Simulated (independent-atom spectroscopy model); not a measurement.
**Angle-resolved photoemission from 3.4 nm Cr on Si**

Model calculation of the angle-resolved photoelectron peak ratio of a uniform film on a substrate, with effective attenuation lengths from TPP-2M inelastic mean free paths (nominal band gaps) corrected for elastic scattering by the single-scattering albedo, Dirac-Hartree-Slater cross sections, magic-angle geometry in the dipole approximation. Angles are from the surface normal. Film Cr (6.52 g/cm³) on Si (2.33 g/cm³), photon energy 1253.6 eV, peaks Cr 2p3/2 (film) and Si 2s (substrate).

Attenuation lengths: 1.03 nm for the film peak in the film, 1.57 nm for the substrate peak in the film and 2.33 nm in the substrate.

The ratio is R = R∞·[1 − exp(−d/(L_f cos θ))]/exp(−d/(L_s cos θ)), with L_f and L_s the first two lengths and R∞ = 5.867 the ratio of the bulk signals, which holds the third.

```
emission angle (°)  film/substrate ratio
                 0                  49.5
                10                  51.3
                20                  57.4
                30                  70.4
                40                  98.5
                45                   125
                50                   171
                55                   258
```
